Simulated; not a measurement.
A run. Input:

Input:
```yaml
crystal:
  lattice:
    - [2.4728242393, 1.4276857402, 8.8071879808]
    - [-2.4728242393, 1.4276857402, 8.8071879808]
    - [0.0, -2.8553714804, 8.8071879808]
  atoms:
    - { symbol: K, position: [0.5, 0.5, 0.5] }
    - { symbol: Zn, position: [0.3055490906, 0.3055490906, 0.3055490906] }
    - { symbol: Zn, position: [0.6944509094, 0.6944509094, 0.6944509094] }
    - { symbol: B, position: [0.0, 0.0, 0.0] }
    - { symbol: Cl, position: [0.2202858416, 0.2202858416, 0.2202858416] }
    - { symbol: Cl, position: [0.7797141584, 0.7797141584, 0.7797141584] }
    - { symbol: O, position: [0.7224346542, 0.0, 0.2775653458] }
    - { symbol: O, position: [0.2775653458, 0.7224346542, 0.0] }
    - { symbol: O, position: [0.0, 0.2775653458, 0.7224346542] }
kpoints:
  mp_grid: { grid: [7, 7, 7] }
hamiltonian:
  xc: r2scan
  pseudopotentials: { kind: paw }
scf:
  occupations: { method: gaussian, width: 0.01 }
relax:
  f_tol: 0.01
  max_steps: 60
  cell: { stress_tol: 0.008 }
output: { eigenvalues: true }
```

Output (shortened):

```
basis.fft_grid_basis auto: the FFT boxes are laid along the combinations [[1, 0, -1], [0, 1, -1], [0, 0, 1]] of the cell's own vectors, 4.946, 4.946 and 9.258 …
Pseudopotential: K, paw, valence charge 9
Pseudopotential: Zn, paw, valence charge 12
Pseudopotential: B, paw, valence charge 3
Pseudopotential: Cl, paw, valence charge 7
Pseudopotential: O, paw, valence charge 6
Functional definition: r2SCAN
Crystal: 9 atoms, lattice volume = 186.558 Å³
Basis set: ecut = 500 eV, 4689 PW (Γ), FFT grids on a1−a3, a2−a3, a3, exchange–correlation on 160×160×288 points (64 copies of the dense FFT grid, shifted against one another)
Bands: 43, of which v1, the nominal top of the filled ones, is band 34 counted from 1 (33 counted from 0)
Symmetry: 6 space group operations
Space group: R32 (ITA 155), of the structure as read, at distance tolerance 5.7e-5 Å
k-points: 44 of 343 (time reversal used)
SCF 1 converged in 8 iterations: F = -12233.746228 eV  dr2 = 3.32e-8
relax step   1: F+E_penalty+E_count = -12233.74622792 eV  Δ(F+E_penalty+E_count) = +0.000e0 eV  max|allowed force component| = 1.071e-2 eV/Å  Δτ_max = 0.0000 Å  P = +0.008 GPa  Ω = 186.558 Å³  (8 SCF iters, dr2 threshold 1.00e-7 eV, accepted)
Crystal: 9 atoms, lattice volume = 186.544 Å³
Basis set: ecut = 500 eV, 4659 PW (Γ), FFT grids on a1−a3, a2−a3, a3, exchange–correlation on 160×160×288 points (64 copies of the dense FFT grid, shifted against one another)
SCF 2 converged in 6 iterations: F = -12233.746263 eV  dr2 = 2.90e-9
relax step   2: F+E_penalty+E_count = -12233.74626328 eV  Δ(F+E_penalty+E_count) = -3.536e-5 eV  max|allowed force component| = 7.182e-3 eV/Å  Δτ_max = 0.0009 Å  P = +0.002 GPa  Ω = 186.544 Å³  energy of the carried Pulay correction = +3.611e-6 eV  (6 SCF …
Crystal: 9 atoms, lattice volume = 186.492 Å³
Basis set: ecut = 500 eV, 4671 PW (Γ), FFT grids on a1−a3, a2−a3, a3, exchange–correlation on 160×160×288 points (64 copies of the dense FFT grid, shifted against one another)
SCF 3 converged in 10 iterations: F = -12233.746296 eV  dr2 = 1.58e-13
relax step   3: F+E_penalty+E_count = -12233.74629589 eV  Δ(F+E_penalty+E_count) = -3.261e-5 eV  max|allowed force component| = 4.947e-4 eV/Å  Δτ_max = 0.0014 Å  P = -0.001 GPa  Ω = 186.492 Å³  energy of the carried Pulay correction = +1.665e-5 eV  (10 SCF iters, accepted)
Crystal: 9 atoms, lattice volume = 186.492 Å³
SCF 4 converged in 6 iterations: F = -12233.746285 eV  dr2 = 7.50e-13
relax step   4: F+E_penalty+E_count = -12233.74628540 eV  Δ(F+E_penalty+E_count) = +1.049e-5 eV  max|allowed force component| = 4.898e-4 eV/Å  Δτ_max = 0.0000 Å  P = -0.001 GPa  Ω = 186.492 Å³  stress off target by 2.46e-3 GPa  SCF on the basis re-selected at …
SCF converged after 6 iterations
Stability not checked: this state was not tested for a lower state beside it, because too few of the mixer's solves of this state at the end of the SCF gave a …
Free energy (F): -12233.746285 eV
Harris-Foulkes:  -12233.746285 eV  (|F-HF|=0.00e0)
Internal energy: -12233.746285 eV  (E = F + TS)
E sigma→0 (E₀):  -12233.746285 eV
Fermi energy:    3.391781 eV
--- Per-component energies (eV) ---
  E_band       = -373.047873
  E_kinetic    = 1417.189889
  E_local      = -9193.378719  (includes V_loc(G=0)·N_el)
  E_nonlocal   = 1471.543077
  E_hartree    = 3882.035308
  E_xc         = -838.552938
  E_vxc        = -918.361488  (∫ρ·V_xc dr)
  E_paw        = -6392.695963  (= ΣΔE_a)
  E_vpaw       = -968.640793  (= ΣTr[D̂ρ^β])
  E_aug_tail   = 0.003000  (compensation charges beyond the density's cutoff)
  E_vtau       = 54.526557  (kinetic-family band-sum trace: ∫τ·v_τ [+ j·A + Jᵃ·Aᵃ] dr)
  E_ewald      = -2578.941438
  E_core_change = -0.948501  (= ΣΔE_core)
  E_smearing   =  0.000000  (= −TS)
  E_closure    = 0.000000  (closes the sum)
  Σ components = -12233.746285   (vs F -12233.746285, Δ=0.00e0)
--- Forces (eV/Å), atoms counted from 1 ---
  atom   1  K      0.00000000     0.00000000     0.00000000
  atom   2  Zn     0.00000000     0.00000000     0.00043701
  atom   3  Zn     0.00000000     0.00000000    -0.00043701
  atom   4  B      0.00000000     0.00000000     0.00000000
  atom   5  Cl     0.00000000     0.00000000     0.00039771
  atom   6  Cl     0.00000000     0.00000000    -0.00039771
  atom   7  O     -0.00024491    -0.00042420     0.00000000
  atom   8  O      0.00048983     0.00000000     0.00000000
  atom   9  O     -0.00024491     0.00042420     0.00000000
  max |Σ_I F_I| component: 9.65e-18 eV/Å
--- Stress (GPa, compression-positive) ---
       -0.000467       0.000000       0.000000
        0.000000      -0.000467       0.000000
        0.000000       0.000000      -0.002457
  P = ⅓ Tr σ = -0.0011 GPa (-0.011 kbar)
--- Band table (eV; the first three rows and the last of 44) ---
  k-point 0: bands = ["-27.7270", "-18.8217", "-17.2279", "-17.2279", "-12.6420", "-12.5894", "-10.4316", "-10.4316", "-10.4170", "-5.7422", "-4.9020", "-4.9020", "-4.0189", "-3.7908", "-3.7908", "-3.2559", "-3.0570", "-3.0570", "-2.7968", "-2.7968", …
  k-point 1: bands = ["-27.7266", "-18.7866", "-17.2650", "-17.2400", "-12.6490", "-12.5840", "-10.4341", "-10.4313", "-10.4149", "-5.7555", "-4.9426", "-4.8080", "-3.9631", "-3.7699", "-3.7678", "-3.2560", "-3.1039", "-3.0479", "-2.8377", "-2.8158", …
  k-point 2: bands = ["-27.7258", "-18.7003", "-17.3567", "-17.2665", "-12.6634", "-12.5727", "-10.4598", "-10.4398", "-10.3811", "-5.7615", "-5.0131", "-4.6435", "-3.9055", "-3.6925", "-3.6598", "-3.2605", "-3.1976", "-3.0220", "-2.9100", "-2.8663", …
  k-point 43: bands = ["-27.7266", "-18.7866", "-17.2650", "-17.2399", "-12.6536", "-12.5794", "-10.4341", "-10.4312", "-10.4149", "-5.7541", "-4.9428", "-4.8078", "-3.9651", "-3.7701", "-3.7684", "-3.1813", "-3.1287", "-3.0396", "-2.8812", "-2.8166", …
--- Relaxed structure (3 steps of the walk, 3 accepted, 1 SCFs on fresh bases) ---
  F+E_penalty+E_count = -12233.74628540 eV   max|allowed force component| = 4.898e-4 eV/Å   (the final SCF, on the basis selected at the relaxed cell)
  cell:  # Å, volume = 186.4925 Å³
    - [2.4740771687960796, 1.4284091194003232, 8.795169533517576]
    - [-2.4740771687960796, 1.4284091194003232, 8.795169533517576]
    - [-2.2608828577502174e-19, -2.8568182388006482, 8.795169533517576]
  atoms:
    - { symbol: K, position: [0.5, 0.5, 0.4999999999999999] }
    - { symbol: Zn, position: [0.30563469221977846, 0.30563469221977846, 0.3056346922197784] }
    - { symbol: Zn, position: [0.6943653077802215, 0.6943653077802215, 0.6943653077802214] }
    - { symbol: B, position: [0.0, 0.0, 0.0] }
    - { symbol: Cl, position: [0.22023088174169916, 0.22023088174169916, 0.2202308817416991] }
    - { symbol: Cl, position: [0.7797691182583009, 0.7797691182583009, 0.779769118258301] }
    - { symbol: O, position: [0.7225655929570267, 5.551115123125783e-17, 0.2774344070429731] }
    - { symbol: O, position: [0.2774344070429733, 0.7225655929570267, -5.551115123125783e-17] }
    - { symbol: O, position: [5.551115123125783e-17, 0.27743440704297323, 0.7225655929570267] }
```

Cost: very roughly 2.9 core-minutes on shared cores.

The first step of the workflow began from a Materials Project structure, measured or hypothetical; the Crystallography Open Database files this formula in space group No. 155, but the cells were not matched. Its standing as an ambient phase is unchecked. The r²SCAN relaxation kept the symmetry of its start; whether a distortion lowers the energy is not shown.

Potentials: the later of the program's two PAW sets.

The program is a plane-wave DFT code.
